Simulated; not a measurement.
CoPdO2:
```cif
data_Co3O6Pd3
_chemical_formula_sum 'Co3 Pd3 O6'
_space_group_name_H-M_alt 'R-3m :H'
_space_group_IT_number 166
_space_group_name_Hall '-R 3 2"'
_cell_length_a 2.81399
_cell_length_b 2.81399
_cell_length_c 17.64157
_cell_angle_alpha 90.000
_cell_angle_beta 90.000
_cell_angle_gamma 120.000
loop_
_atom_site_label
_atom_site_type_symbol
_atom_site_symmetry_multiplicity
_atom_site_Wyckoff_symbol
_atom_site_fract_x
_atom_site_fract_y
_atom_site_fract_z
_atom_site_occupancy
Co1 Co 3 b 0.00000 0.00000 0.50000 1
Pd1 Pd 3 a 0.00000 0.00000 0.00000 1
O1 O 6 c 0.00000 0.00000 0.11259 1
```
(The calculation used a cell of 4 atoms; values per cell refer to that cell.)

Relaxed with the unnamed program at the PBEsol level (PAW). Indices refer to the conventional cell of R-3m, a = b = 2.814 Å, c = 17.642 Å, α = β = 90.00°, γ = 120.00°.

### Question
Simulate the powder diffraction pattern (Cu Kα, λ = 1.54184 Å; lines above 1 %) up to 2θ = 90°.

### Answer
Simulated powder pattern, Cu Kα, λ = 1.54184 Å (kinematic, ideal powder, no thermal factors, no anomalous dispersion; the 30 strongest lines at most, above 1 %, up to 2θ = 90°):

| 2θ (°) | d (Å) | I/Imax (%) | hkl |
|---|---|---|---|
| 15.07 | 5.881 | 8.0 | (0003) |
| 30.40 | 2.940 | 50 | (0006) |
| 37.25 | 2.414 | 18 | (1 0 -1 1) |
| 38.32 | 2.349 | 100 | (0 1 -1 2) |
| 42.38 | 2.133 | 48 | (1 0 -1 4) |
| 46.32 | 1.960 | 3.7 | (0009) |
| 52.21 | 1.752 | 3.7 | (1 0 -1 7) |
| 56.26 | 1.635 | 37 | (0 1 -1 8) |
| 63.25 | 1.470 | 5.4 | (0 0 0 12) |
| 65.30 | 1.429 | 22 | (1 0 -1 10) |
| 66.45 | 1.407 | 22 | (1 1 -2 0) |
| 68.58 | 1.368 | 1.3 | (1 1 -2 3) |
| 70.26 | 1.340 | 1.3 | (0 1 -1 11) |
| 74.81 | 1.269 | 21 | (1 1 -2 6) |
| 78.72 | 1.216 | 1.7 | (0 2 -2 1) |
| 79.39 | 1.207 | 10 | (2 0 -2 2) |
| 82.05 | 1.174 | 6.9 | (0 2 -2 4) |
| 84.82 | 1.143 | 3.3 | (1 1 -2 9) |
| 87.06 | 1.119 | 6.1 | (0 1 -1 14) |

Symmetry was held in the PBEsol relaxation; of distortions, only those at the zone centre were tested. The workflow began spin-polarised and lost its moments. No Hubbard U is applied.

Potentials: the earlier of the program's two PAW sets. The files were generated under PBE; for other functionals the program regenerates the frozen cores, and for LDA and PBEsol the local potential too.
